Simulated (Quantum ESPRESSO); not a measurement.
Field gradients of LaF₃ from the PAW reconstruction of the field gradient on a scalar-relativistic PBE ground state (a modified build of Quantum ESPRESSO, JTH datasets), 30 Ha, k-mesh 6×6×3 through Γ:

```
CELL_PARAMETERS angstrom
      4.14986     0.00000     0.00000
     -2.07493     3.59388     0.00000
      0.00000     0.00000     7.32650
ATOMIC_POSITIONS crystal
  La 0.66667 0.33333 0.75000
  La 0.33333 0.66667 0.25000
  F  0.33333 0.66667 0.92549
  F  0.66667 0.33333 0.07451
  F  0.66667 0.33333 0.42549
  F  0.33333 0.66667 0.57451
  F  0.00000 0.00000 0.25000
  F  0.00000 0.00000 0.75000
```
The cell was made here from a computed Materials Project entry: F3 and its equivalents moved by 0.04 Å along (0.00, 0.00, 1.00), space group kept. The parent is LaF3 in P6₃/mmc; whether this form has been observed was not checked. Stability against distortions was not tested. The run has no spin polarisation.

Vzz is the sum of three terms, each taken along its main axis: the smooth valence density, the ions (nucleus and frozen core) with the augmentation charges of all other spheres, and the all-electron minus smooth density in the atom's own sphere. The split hangs on the datasets.  Cores are frozen. Against all-electron runs on small test molecules, this scheme's |Vzz| missed by −6 to +4 % (−29 % in KF) on F. La had no test against all-electron runs. Spin–orbit coupling is left out, a limit on La.

```tsv
site	smooth valence density	ions and other spheres	own sphere	Vzz (a.u.)
La (atoms 1, 2)	0.015	-0.013	?	?
F1 (atoms 3, 4, 5, 6)	-0.157	0.181	?	?
F2 (atoms 7, 8)	0.307	-0.364	?	?
```

### Question
Fill in the missing entries.

### Answer

- La (atoms 1, 2), own sphere: -0.696
- La (atoms 1, 2), Vzz (a.u.): -0.693
- F1 (atoms 3, 4, 5, 6), own sphere: 0.070
- F1 (atoms 3, 4, 5, 6), Vzz (a.u.): 0.094
- F2 (atoms 7, 8), own sphere: -0.210
- F2 (atoms 7, 8), Vzz (a.u.): -0.267
